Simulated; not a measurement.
Crystals of one structure type (zinc blende) and one family of elements, relaxed and computed with PBEsol in a plane-wave PAW code.

| crystal | V (Å³/atom) | gap (eV) |
|---|---|---|
| BN | 5.86 | 4.30 |
| BAs | 13.55 | 1.08 |
| AlP | 20.46 | 1.45 |
| GaAs | 22.65 | 0.42 |
| AlAs | 22.84 | 1.34 |
| InP | 25.39 | 0.57 |
| AlSb | 29.18 | ? |

Problem. Fit a straight line to E_g against V and predict the withheld value.

Solution. Least squares on the 6 shown rows: E_g = -0.166 × V + (4.591), with a scatter of 0.66. For AlSb this gives -0.25. The run itself gave 1.14, outside the scatter: the line misses something about this case.

All cells were relaxed under the symmetry of their starts (and spin orders); stability against distortions was not tested throughout. Spin–orbit coupling is left out wherever it is not named.

Potentials: the later of the program's two PAW sets.
